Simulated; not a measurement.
AcP in the PtS-type structure

Method: PBEsol, scalar-relativistic; no spin polarisation; PAW, 600 eV, Γ-centred 6×6×6 mesh, 0.05 eV Gaussian smearing. The datasets are the program's generated set soft_2.

```xyz
4
Lattice="5.3145 0.0000 0.0000 0.0000 5.3145 0.0000 0.0000 0.0000 5.4168" Properties=species:S:1:pos:R:3 pbc="T T T"
Ac    0.0000    2.6573    0.0000
Ac    2.6573    0.0000    2.7084
P     0.0000    0.0000    1.3542
P     0.0000    0.0000    4.0626
```

This is a trial structure made by placing the elements on a prototype's sites, so it needn't be the stable form.

The cell above was scaled in volume, and shape and atoms were relaxed at each volume within its symmetry. Energies are counted from the cell above.

| V (Å³/atom) | ΔE (meV/atom) | P (GPa) |
| --- | --- | --- |
| 36.72 | ? | ? |
| 37.48 | 2.2 | 0.9 |
| 38.25 | 0.0 | 0.0 |
| 39.01 | 2.2 | -0.9 |
| 39.78 | 8.3 | -1.7 |

(1) Fill in the withheld row.

(2) What do the points give for the equilibrium volume, the bulk modulus and its pressure derivative (third-order Birch–Murnaghan)?

Answers:

(1) ΔE (meV/atom): 9.1, P (GPa): 2.0.

(2) V0 = 38.23 Å³/atom, B0 = 45 GPa, B0′ isn't fixed: the energies give 4.1, and a fit of the pressures differs by over 0.35.

B0·V0 = 45.4 GPa × 38.23 Å³ = 10.84 eV/atom sets the scale: near the minimum ΔE ≈ ½ B0 V0 x², with x = V/V0 − 1, and a pressure of 0.5 GPa squeezes the volume by about 1 %. At the ends of the curve: x = −4.0 % predicts 8.5 meV/atom and the run gives 9.1; x = +4.0 % predicts 8.8 meV/atom and the run gives 8.3. The curve is steeper than the parabola on the compressed side and flatter on the expanded side: the bulk modulus rises with pressure.

Spin–orbit coupling, which matters for such heavy elements, is left out. The run is a metal.

Wall times with 4 atoms in the input, where recorded: PBEsol fixed-volume relaxation (4 runs), 15 to 24 s each; PBEsol single point, 30 s. They ran on 4 threads of Arm Neoverse V1. Launch command: `dft run input.yaml --threads 4 --pin off --max-ram 4096MiB --backend cpu --events-out ev --progress --plain --runs-dir out`. Each time covers all that its run computed. The hosts were shared, and the program was a development build.
